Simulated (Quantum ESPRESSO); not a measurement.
## Quadrupole interaction in F₂

```
F
1.0
    2.55632    -1.58402     0.00000
    2.55632     1.58402     0.00000
   -0.56211     0.00000     6.59771
F
4
Cartesian
  3.52689   0.50610   3.94517
  1.02364  -0.50610   2.65254
  0.74259   0.50610   5.95140
  3.80794  -0.50610   0.64631
```
The geometry is a computed Materials Project entry, not a measured one. It is F2 in C2/c; whether this form has been observed was not checked. Stability against distortions was not tested. Forces on the atoms reach 0.18 eV/Å at this level.

Convention: |Vzz| is the largest principal value, η_Q = (Vxx − Vyy)/Vzz, |C_Q| = |eQVzz/h|. Cores are frozen. Against all-electron runs on small test molecules, this scheme's |Vzz| missed by −6 to +4 % (−29 % in KF) on F.

Task: What do the calculations give at each independent site (field gradients by the PAW reconstruction of the field gradient on a scalar-relativistic PBE ground state (a modified build of Quantum ESPRESSO, JTH datasets), 22.5 Ha, k-mesh 8×8×4 through Γ)?

Result: 
| site | site symmetry | Vzz (a.u.) | η_Q | ∣C_Q∣ (MHz) |
|---|---|---|---|---|
| F (atoms 1, 2, 3, 4) | 1 | 6.409 | 0.02 | – |
